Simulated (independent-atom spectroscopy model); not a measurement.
X-ray reflectivity of Cu / Sc / CuO / GaAs

Simulated: specular X-ray reflectivity by Parratt recursion with Névot-Croce roughness and Henke factors; no beam divergence or background; θ is the grazing angle of incidence, not 2θ. Photon energy 8047.8 eV; layers from the top.

```
layer  density (g/cm³)  thickness (nm)  roughness of its top (nm)
   Cu             8.06            11.3                       0.82
   Sc             2.56            43.7                       0.11
  CuO             6.28            2.44                       0.81
 GaAs             5.32       substrate                       0.81
```

```
θ (°)  log₁₀ R
 0.07     0.00
 0.09    -0.01
 0.11    -0.01
 0.13    -0.01
 0.15    -0.01
 0.17    -0.01
 0.19    -0.01
 0.21    -0.01
 0.23    -0.02
 0.25    -0.02
 0.27    -0.05
 0.29    -0.04
 0.31    -0.06
 0.33    -0.13
 0.35    -0.11
 0.37    -0.18
 0.39    -0.33
 0.41    -0.35
 0.43    -0.45
 0.45    -0.79
 0.47    -1.08
 0.49    -1.13
 0.51    -1.62
 0.53    -4.06
 0.55    -2.14
 0.57    -2.58
 0.59    -2.19
 0.61    -1.63
 0.63    -1.63
 0.65    -1.94
 0.67    -1.85
 0.69    -1.63
 0.71    -1.74
 0.73    -2.15
 0.75    -2.26
 0.77    -2.08
 0.79    -2.26
 0.81    -2.99
 0.83    -3.72
 0.85    -3.19
 0.87    -3.60
 0.89    -3.23
 0.91    -2.87
 0.93    -3.03
 0.95    -3.31
 0.97    -2.78
 0.99    -2.55
 1.01    -2.68
 1.03    -2.98
 1.05    -2.88
```

The reflectivity stays below one half from 0.39° on. Away from its ends the grid shows 8 minima deeper than 0.02 in log₁₀ R, and log₁₀ R is -2.9 at 1.05°. Above the critical angle this step would barely resolve the fastest fringes.
